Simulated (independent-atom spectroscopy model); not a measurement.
Model calculation of the refractive index n = 1 − δ + i β from Henke atomic scattering factors, independent atoms; the tables cover 30 eV to 30 keV.

The intended calculation: BaTi₄Bi₄O₁₅, density 7.536 g/cm³, photon energy 4510.8 eV.

Question: This was typed. What does the program do?

```yaml
formula: BaTi4Bi4O15
density: 7.536   # g/cm3
photon_energy: 4.5108   # eV
```

Answer: It refuses the input: photon energy outside the tables. The energy was typed in keV where eV is read. The sound input gives δ = 6.068e-05 and β = 1.070e-05.
